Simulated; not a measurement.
Question: Tm (hcp (Mg type), space group No. 194) is relaxed with LDA in a plane-wave PAW code. What lattice parameters of the conventional cell result?

Answer: a = 3.415 Å, c = 5.617 Å.

Its a lies over 2 % below tabulated measurements. Plain LDA puts 4f bands at the Fermi level here, with a spin moment of only about 1.1 μB per atom, whereas the 4f shell of real thulium is localised. The cell is thus that of this LDA state, not a good estimate for the metal.

Space group P6_3/mmc (hcp (Mg type)). The cell was relaxed with LDA under the symmetry of its start. Spin order of the final state: ferromagnetic, chosen from 2 collinear starts compared on coarse meshes (ties went to the first, and starts can fall back to one state), not a proven ground state. Textbook magnetic order: modulated, then ferrimagnetic on cooling. The 4f shell is in the valence, and the state reached may lie above the lowest one. The program gave a warning on the electronic state, which may not be the lowest. No Hubbard U is applied. Axis ratios of metals converge slowly with the k-mesh, so a and c are less sure than the volume. Scalar-relativistic: spin–orbit coupling is off unless named, which matters more the heavier the elements.

Potentials: the later of the program's two PAW sets.
